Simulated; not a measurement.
SnS (space group Pnma)

```
CELL_PARAMETERS angstrom
     10.98179     0.00000     0.00000
      0.00000     3.95429     0.00000
      0.00000     0.00000     4.18376
ATOMIC_POSITIONS crystal
  Sn 0.11789 0.75000 0.89142
  Sn 0.88211 0.25000 0.10858
  Sn 0.38211 0.25000 0.39142
  Sn 0.61789 0.75000 0.60858
  S  0.85386 0.75000 0.52561
  S  0.14614 0.25000 0.47439
  S  0.64614 0.25000 0.02561
  S  0.35386 0.75000 0.97439
```

A phonon eigenvector at Γ is frozen into this cell: atom i moves by Q times the vector below, so Q is the largest atomic displacement, in Å. The cell is held.

| atom | x | y | z |
|---|---|---|---|
| Sn1 | -0.907 | 0.000 | -0.421 |
| Sn2 | 0.907 | 0.000 | 0.421 |
| Sn3 | -0.907 | 0.000 | 0.421 |
| Sn4 | 0.907 | 0.000 | -0.421 |
| S5 | 0.801 | 0.000 | 0.130 |
| S6 | -0.801 | 0.000 | -0.130 |
| S7 | 0.801 | 0.000 | -0.130 |
| S8 | -0.801 | 0.000 | 0.130 |

Calculation: LDA (plane waves to 420 eV, PAW, scalar-relativistic). k mesh 3×8×8 (Γ-centred), Fermi-Dirac smearing 0.05 eV. The energy includes the smearing's −TS. SnS was relaxed with its symmetry unable to fall. The zero of ΔE is the undisplaced structure.

```
Q (Å)    ΔE (meV/cell)
-------  -------------
-0.2800            446
-0.2333            298
-0.1867            185
-0.1400       withheld
-0.0933             44
-0.0467             11
0.0000               0
0.0467              11
0.0933              44
0.1400        withheld
0.1867             185
0.2333             298
0.2800             446
```

Q: Fit an even polynomial form (powers 2, 4) to the given rows and predict ΔE at Q = -0.1400.

A: Least squares on the 11 given rows: ΔE = (4996)·Q² + (8839)·Q⁴, in meV/cell with Q in Å; root-mean-square residual 0.1 meV/cell. At -0.1400 the fit gives 101 meV/cell; the calculation gives 102 meV/cell, so the interpolation is off by -1 (-1.0 %). The quadratic term alone would give 98 meV/cell.

(A displaced cell: forces are minus the slopes of the energy, force constants its curvatures, and phonons follow from these.)
